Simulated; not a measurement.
**GaN with Sn replacing Ga: ¹¹⁹Sn Mössbauer parameters**

Cell: a supercell of GaN (wurtzite type, P6_3mc) built from a structure deposited in the COD (the entry's cell lengths or inner coordinates differ somewhat from later room-temperature determinations), with all atoms left at the host's positions.

```cif
data_structure
_symmetry_space_group_name_H-M 'P 1'
_symmetry_Int_Tables_number 1
_cell_length_a 6.3600
_cell_length_b 9.5400
_cell_length_c 10.3320
_cell_angle_alpha 90.000
_cell_angle_beta 90.000
_cell_angle_gamma 120.000
_cell_volume 542.90
loop_
_atom_site_label
_atom_site_type_symbol
_atom_site_fract_x
_atom_site_fract_y
_atom_site_fract_z
_atom_site_occupancy
Sn1 Sn 0.16667 0.22222 0.00000 1
Ga2 Ga 0.16667 0.22222 0.50000 1
Ga3 Ga 0.16667 0.55556 0.00000 1
Ga4 Ga 0.16667 0.55556 0.50000 1
Ga5 Ga 0.16667 0.88889 0.00000 1
Ga6 Ga 0.16667 0.88889 0.50000 1
Ga7 Ga 0.66667 0.22222 0.00000 1
Ga8 Ga 0.66667 0.22222 0.50000 1
Ga9 Ga 0.66667 0.55556 0.00000 1
Ga10 Ga 0.66667 0.55556 0.50000 1
Ga11 Ga 0.66667 0.88889 0.00000 1
Ga12 Ga 0.66667 0.88889 0.50000 1
Ga13 Ga 0.33333 0.11111 0.25000 1
Ga14 Ga 0.33333 0.11111 0.75000 1
Ga15 Ga 0.33333 0.44444 0.25000 1
Ga16 Ga 0.33333 0.44444 0.75000 1
Ga17 Ga 0.33333 0.77778 0.25000 1
Ga18 Ga 0.33333 0.77778 0.75000 1
Ga19 Ga 0.83333 0.11111 0.25000 1
Ga20 Ga 0.83333 0.11111 0.75000 1
Ga21 Ga 0.83333 0.44444 0.25000 1
Ga22 Ga 0.83333 0.44444 0.75000 1
Ga23 Ga 0.83333 0.77778 0.25000 1
Ga24 Ga 0.83333 0.77778 0.75000 1
N25 N 0.16667 0.22222 0.18750 1
N26 N 0.16667 0.22222 0.68750 1
N27 N 0.16667 0.55556 0.18750 1
N28 N 0.16667 0.55556 0.68750 1
N29 N 0.16667 0.88889 0.18750 1
N30 N 0.16667 0.88889 0.68750 1
N31 N 0.66667 0.22222 0.18750 1
N32 N 0.66667 0.22222 0.68750 1
N33 N 0.66667 0.55556 0.18750 1
N34 N 0.66667 0.55556 0.68750 1
N35 N 0.66667 0.88889 0.18750 1
N36 N 0.66667 0.88889 0.68750 1
N37 N 0.33333 0.11111 0.43750 1
N38 N 0.33333 0.11111 0.93750 1
N39 N 0.33333 0.44444 0.43750 1
N40 N 0.33333 0.44444 0.93750 1
N41 N 0.33333 0.77778 0.43750 1
N42 N 0.33333 0.77778 0.93750 1
N43 N 0.83333 0.11111 0.43750 1
N44 N 0.83333 0.11111 0.93750 1
N45 N 0.83333 0.44444 0.43750 1
N46 N 0.83333 0.44444 0.93750 1
N47 N 0.83333 0.77778 0.43750 1
N48 N 0.83333 0.77778 0.93750 1
```

Sites (sets of like atoms) are named by element and the number of their first atom in this list.

Computed with an electronic-structure code: DFT, PBE, plane waves and PAW, scalar-relativistic, 420 eV cutoff, Γ-centred 4×3×2 k-points, Fermi–Dirac smearing 0.01 eV, cell charge +1.

Isomer shifts (against SnO₂) follow from the electron density at the nucleus, δ = α(ρ − ρ₀), with α = 0.099 mm s⁻¹ a₀³ and ρ₀ = 183191.44 a₀⁻³ from a line fitted to 8 measured compounds at this level of theory (rms miss 0.12 mm/s). ΔE_Q = ½eQV_zz(1 + η²/3)^½ with Q = -0.132 b for the 23.9 keV state.

**Question.** Where do the absorption lines lie?

**Answer.** Sn (1 atom a cell): δ = 0.68, |ΔE_Q| = 0.09 mm/s, a doublet too narrow to resolve, seen as one line at 0.68 mm/s.

The defect repeats with the cell of 48 atoms, so it feels its images: sites between two images don't show the values beside a lone defect, and zeros or small values of η there can come from the images' arrangement. A uniform background compensates the cell's charge. Without spin–orbit coupling (the program notes it for Sn) the gradients can shift by some per cent, and by up to a factor of two, as the program warns. The cell keeps the host's lattice, where the PBE pressure is 11 GPa (in a charged cell this depends on the convention for the mean potential). The neighbours have not yet relaxed around the defect (largest force 2.3 eV/Å), so a real crystal will differ.

Hardware: 4 threads of Arm Neoverse V1 (aarch64; 8 cores open to the job, memory cap 8.0 GiB, no GPU), a shared host with a load of 0.3 a core. Wall time 2 min, CPU time 7.8 min, peak memory 3.6 GiB.
